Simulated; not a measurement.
An input:

Input:
```yaml
crystal:
  lattice:
    - [4.5703931284, 1.2553781034, 0.0]
    - [-4.5703931284, 1.2553781034, 0.0]
    - [-0.501156644, 0.0, 4.0979636606]
  atoms:
    - { symbol: C, position: [0.4427779069, 0.5572220931, 0.1206038637] }
    - { symbol: C, position: [0.2286060007, 0.7713939993, 0.5852756387] }
    - { symbol: C, position: [0.2857715936, 0.7142284064, 0.9407080132] }
    - { symbol: C, position: [0.0581873324, 0.9418126676, 0.6534945552] }
    - { symbol: C, position: [0.5572220931, 0.4427779069, 0.8793961363] }
    - { symbol: C, position: [0.7713939993, 0.2286060007, 0.4147243613] }
    - { symbol: C, position: [0.7142284064, 0.2857715936, 0.0592919868] }
    - { symbol: C, position: [0.9418126676, 0.0581873324, 0.3465054448] }
kpoints:
  mp_grid: { grid: [11, 11, 7] }
basis: { xc_grid: 2 }
hamiltonian:
  xc: pbesol
  pseudopotentials: { paw: { folder: ./paw }, kind: paw }
scf:
  occupations: { method: gaussian, width: 0.01 }
relax:
  f_tol: 0.002
  max_steps: 60
  cell: { stress_tol: 0.03 }
output: { eigenvalues: true }
```

Problem. How many symmetry operations and irreducible k-points will the run report?

Solution. 4 operations, 234 of 847 k-points.

Problem. With a cutoff of 420 eV, how many plane waves at Γ?

Solution. 903.

It took around 40 core-seconds (rough) on shared server cores.

Space group C2/m. The start of the workflow was typed in or built on a structure type; the Crystallography Open Database copy checked does not list it. It is not the phase usual at ambient conditions (space group No. 194, 227). Symmetry was held in the PBEsol relaxation; its stability against distortions is not shown here.

Potentials: the earlier of the program's two PAW sets. The files were generated under PBE; for other functionals the program regenerates the frozen cores, and for LDA and PBEsol the local potential too.

The program is a plane-wave DFT code.
